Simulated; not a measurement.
## Quadrupolar parameters in GePt at a changed volume

The cell is an entry of the Crystallography Open Database (COD), relaxed with PBE at fixed cell and then changed (volume scaled by 1.04, ions relaxed).

Space group Pnma (No. 62); a = 5.8074, b = 3.7497, c = 6.1681 Å.

| site | Wyckoff | site symmetry | x | y | z |
| --- | --- | --- | --- | --- | --- |
| Ge | 4c | .m. | 0.8142 | 0.7500 | 0.5883 |
| Pt | 4c | .m. | 0.0020 | 0.7500 | 0.1923 |

One atom of each set is listed.

Method: Kohn–Sham DFT, PBE, plane waves and PAW, scalar-relativistic, 420 eV cutoff, Γ-centred 8×13×8 k-points, Fermi–Dirac smearing 0.05 eV.

V_zz is the principal component of the electric field gradient with the largest magnitude, η = (V_xx − V_yy)/V_zz and C_Q = eQV_zz/h.

Ge-73: I = 9/2, Q = -196.0 mb. Nuclear quadrupole moments: year-2017 set (Pyykkö).

(1) What field gradients does the calculation give at each kind of site?

Results:

(1) 

```tsv
site	atoms	first shell	V_zz (10²¹ V/m²)	η	C_Q (MHz)
Ge	4	6 Pt at 2.51–2.70 Å, 2 Ge at 3.06 Å	-6.99	0.99	33.1
Pt	4	6 Ge at 2.51–2.70 Å, 4 Pt at 2.99–3.02 Å	4.70	0.05	–
```

Pt has no stable isotope with a ground-state quadrupole moment in the table, so no C_Q is given.

With no gap above 0.1 eV, as in a metal, the gradients can converge slowly in k. Spin–orbit coupling is left out, which by the program's warning shifts gradients at and beside heavy atoms such as Pt by some per cent, and by up to a factor of two. Where η is near 1 the sign of V_zz means little.

Run time: the run behind this (8 atoms in its input) took 3.1 min (wall time) on one thread of Intel Xeon 6975P-C (Granite Rapids), with a peak memory of 1.6 GiB. The command was `dft run input.yaml --threads 1 --pin off --max-ram 3072MiB --backend cpu --events-out ev --progress --plain --runs-dir out`. The host was shared, so the time is rough. The program was a development build.
